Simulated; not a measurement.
In LDA in a plane-wave PAW code, MoN in the rock salt structure (Fm-3m) relaxes to a = 4.268 Å. Mo has 6 nearest neighbours from 2.13 Å (octahedral); N has 6 nearest neighbours from 2.13 Å (octahedral). Against the elements it lies at -36 kJ/mol of atoms, with no fitted shifts.

Electronic character: metallic (no gap).

An equation-of-state fit gives a bulk modulus of 3780 kbar. The relaxed-ion elastic constants in GPa are C11 = 691, C12 = 222, C44 = -40.9. The highest mode at Γ lies at 217 cm⁻¹.

The first step of the workflow began from a Materials Project structure, measured or hypothetical; the Crystallography Open Database copy checked does not list it. COD files the formula under space group No. 186, so this cell is another polymorph or a model. Whether it is the stable phase at ambient conditions was not checked. Symmetry was held in the LDA relaxation. At this level the phase is mechanically unstable. The run is not spin-polarised. With an odd number of electrons in the cell and no spin polarisation, the count alone makes it a metal. As this level gives no gap, shear constants depend on the k-mesh and smearing (Fermi–Dirac, 0.1 eV here). As this level gives no gap, phonon frequencies hold no LO–TO term and depend on the k-mesh and smearing (Fermi–Dirac, 0.1 eV here). On the denser mesh and wider smearing of the elastic run this cell carries a stress of 0.5 GPa. The references are the lowest solids computed at this level, not always the standard phases (solids in place of the gases). Scalar-relativistic: spin–orbit coupling is off unless named, which matters more the heavier the elements.

Potentials: the earlier of the program's two PAW sets. The files were generated under PBE; for other functionals the program regenerates the frozen cores, and for LDA and PBEsol the local potential too.
